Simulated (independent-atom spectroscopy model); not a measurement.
Photoelectron survey of K₂ZrF₆

Material: K₂ZrF₆, density 3.639 g/cm³ (from a DFT-relaxed cell). Peak areas are calculated for a homogeneous solid (computed cross sections, dipole angular factors, TPP-2M paths, tabulated binding energies of the elements, no chemical shifts). The TPP-2M gap parameter is set to 0, which shortens the paths if the solid is an insulator. At this photon energy non-dipole terms are ignored and TPP-2M is extrapolated. Listed are full shells bound by more than 14 eV, with kinetic energy above 150 eV and area above 1 % of the strongest (a doublet is listed only if both partners pass the cuts on binding and kinetic energy, and then whole if its stronger partner passes 1 %); Auger lines and the 2s levels of N, O and F are left out, and shallow levels are bands in real solids.

Input settings:

```yaml
task: "xps"
elements: ["K", "Zr", "F"]
counts: [2, 1, 6]
density: 3.639   # g/cm^3
photon_energy: 5414.7   # eV
source_analyser_angle: 45   # deg
valence_electrons: 48
tpp_gap_parameter: 0.0   # eV
```

Conditions: photon energy 5414.7 eV, 45° between source and analyser.

Peaks as binding energy (eV) (assignment, relative intensity): 27.1 (Zr 4p3/2, 2.2), 28.5 (Zr 4p1/2, 1.2), 34.8 (K 3s, 1.9), 50.6 (Zr 4s, 2.0), 178.8 (Zr 3d5/2, 3.6), 181.1 (Zr 3d3/2, 2.5), 294.6 (K 2p3/2, 6.1), 297.3 (K 2p1/2, 3.2), 329.8 (Zr 3p3/2, 15.9), 343.5 (Zr 3p1/2, 8.8), 378.6 (K 2s, 15.1), 430.3 (Zr 3s, 11.5), 685.4 (F 1s, 40.0), 2223.0 (Zr 2p3/2, 78.1), 2307.0 (Zr 2p1/2, 42.4), 2532.0 (Zr 2s, 40.3), 3608.4 (K 1s, 100.0).
